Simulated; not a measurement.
With PBEsol in a plane-wave PAW code, SrZrO3 in the cubic perovskite structure (Pm-3m) relaxes to a = 4.315 Å. Sr has 6 nearest neighbours from 2.16 Å (octahedral); Zr has 12 nearest neighbours from 3.05 Å (cuboctahedral). Against the elements it lies at -0.71 eV/atom, with no fitted shifts.

Electronic character: metallic (no gap). Gap from PBEsol with spin–orbit coupling: none (metallic).

The bulk modulus is 94.4 GPa. The relaxed-ion elastic constants in GPa are C11 = 133, C12 = 77.2, C44 = -5.7. Bader charges are Sr +1.48, Zr +2.04, O -1.17 e.

The workflow started from an entry of the Crystallography Open Database (COD), which files this formula under 3 space groups. Whether it is the stable phase at ambient conditions was not checked. The cell was relaxed with PBEsol under the symmetry of its start. At this level the phase is mechanically unstable. The run is not spin-polarised. The volume lies over 15 % above that of the usual cell of this phase: another minimum, or an error of the functional. As this level gives no gap, shear constants depend on the k-mesh and smearing (Fermi–Dirac, 0.1 eV here). The references are the lowest solids computed at this level, not always the standard phases (solids in place of the gases). Spin–orbit coupling is left out wherever it is not named.

Potentials: the later of the program's two PAW sets.
